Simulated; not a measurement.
**Property card for YZn$_{3}$**

The calculation used DFT PBE, scalar-relativistic, plane waves, PAW.

Plane waves to 420 eV, a k mesh through Γ of 12×12×16 on the computed 4-atom cell and Gaussian smearing (0.10 eV); no spin polarisation.

The structure is relaxed at this level of theory with its symmetry kept, and needn't be the ground state of this composition.

Space group P6/mmm (No. 191), hexagonal, a = 5.929 Å, c = 2.822 Å. Y has 2 Y at 2.82 Å and 6 Zn at 2.96 Å; Zn has 6 Zn at 2.82–2.96 Å and 2 Y at 2.96 Å.

| Property | Result |
| --- | --- |
| Volume per atom | 21.47 Å³ |
| Formation energy from the elements' standard states (uncorrected) | +0.277 eV/atom |
| Kohn–Sham band gap | none (metal) |
| Density of states at the Fermi level | 3.3 states/eV per cell |
| Orbital (Löwdin) character within 0.5 eV of the Fermi level | Y 4d 62 %, Zn 4s 8 %, unprojected 24 % |
| Bader charge by site (e) | Y (1 in the cell) 0.88, Zn (3 in the cell) -0.29 |

The cell was found from a structure generator's guess, not taken from experiment. Löwdin shares on free-atom orbitals overweight diffuse shells.

Wall times with 4 atoms in the input, where recorded: PBE single point, 61 s; PBE cell relaxation, 87 s. They ran on one thread of Intel Xeon Platinum 8375C (Ice Lake). The times give a sense of scale, and aren't a controlled comparison. The hosts were shared with other jobs. The program was a development build.
